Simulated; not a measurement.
Cu: cubic, a = 5.3543 Å, b = 5.3543 Å, c = 5.3543 Å, α = 90.00°, β = 90.00°, γ = 90.00°.

Compute d for (-1 -2 3) and (3 -1 -1) and their interplanar angle.

d(-1 -2 3) = 1.431 Å, d(3 -1 -1) = 1.614 Å, angle between normals 108.8°; both lie in the zone [587].

Compute d for (-2 2 1) and (0 -1 3) and their interplanar angle.

d(-2 2 1) = 1.785 Å, d(0 -1 3) = 1.693 Å, angle between normals 83.9°; both lie in the zone [762].

Give the spacings of the planes (201) and (023) and the angle between them.

d(201) = 2.395 Å, d(023) = 1.485 Å, angle between normals 68.2°; both lie in the zone [-1 -3 2].

The structure was relaxed: PBE, not spin-polarised, no dispersion term. These elements were put into this structure type; it need not be a real phase. (spglib and pymatgen; tolerance 0.01 Å.)
